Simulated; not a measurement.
Values for one crystal, relaxed and computed with an electronic-structure code at the PBEsol level (PAW); other levels are named.

```yaml
volume_per_atom: 33.07 Å³
band_gap: 1.18 eV (indirect)
Gap with spin–orbit coupling: 1.09 eV
Pressure derivative B′: 5.6
smallest_direct_gap_on_the_standard_path: 1.21 eV
hole_effective_mass: 1.8, 3.8, 9.3 mₑ (principal values)
hill_bulk_and_shear_moduli: 12.1 and 7.0 GPa
```

Problem. Pick the material that matches.
(A) LiBr, rock salt
(B) KMgF3, cubic perovskite
(C) K2PdBr4, P4/mmm (K on 2e, Pd on 1a, Br on 4j)
(D) CrSBr, Pmmn (Cr on 2b, S on 2a, Br on 2a)

Solution. C, K2PdBr4, P4/mmm (K on 2e, Pd on 1a, Br on 4j)

The workflow started from a Materials Project entry (that database holds measured and hypothetical structures alike); the Crystallography Open Database files this formula in space group No. 123, but the cells were not matched. Its standing as an ambient phase is unchecked. Symmetry was held in the PBEsol relaxation; whether a distortion lowers the energy is not shown. The run is not spin-polarised. Scalar-relativistic: spin–orbit coupling is off unless named, which matters more the heavier the elements.

Potentials: the later of the program's two PAW sets.
